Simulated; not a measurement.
W₂N:
```yaml
crystal:
  lattice:
    - [2.79757, 0.00000, 0.00000]
    - [-1.39878, 2.42276, 0.00000]
    - [0.00000, 0.00000, 5.31873]
  atoms:
    - { symbol: N, position: [0.00000, 0.00000, 0.00000] }
    - { symbol: W, position: [0.33333, 0.66667, 0.26892] }
    - { symbol: W, position: [0.66667, 0.33333, 0.73108] }
```

This is the PBEsol-relaxed structure.

Question: All from DFT-PBEsol with PAW potentials, unless another level is named. Give the electronic character.

Answer: metallic (no gap).

Question: Give the formation energy from the elements (no fitted shifts).

Answer: -4.0 kJ/mol of atoms.

Question: Next, the density of states at the Fermi level?

Answer: 0.68 states/eV per atom (mean over ±0.08 eV).

Space group P-3m1 (anti-CdI2 type). A made-up cell: these elements were put on the sites of a structure type; neither database checked (COD, Materials Project) lists it. Whether it is the stable phase at ambient conditions was not checked. Symmetry was held in the PBEsol relaxation; of distortions, only those at the zone centre were tested. The run is not spin-polarised. With an odd number of electrons in the cell and no spin polarisation, the count alone makes it a metal. The references are the lowest solids computed at this level, not always the standard phases (solids in place of the gases). Scalar-relativistic: spin–orbit coupling is off unless named, which matters more the heavier the elements.

Potentials: the later of the program's two PAW sets.
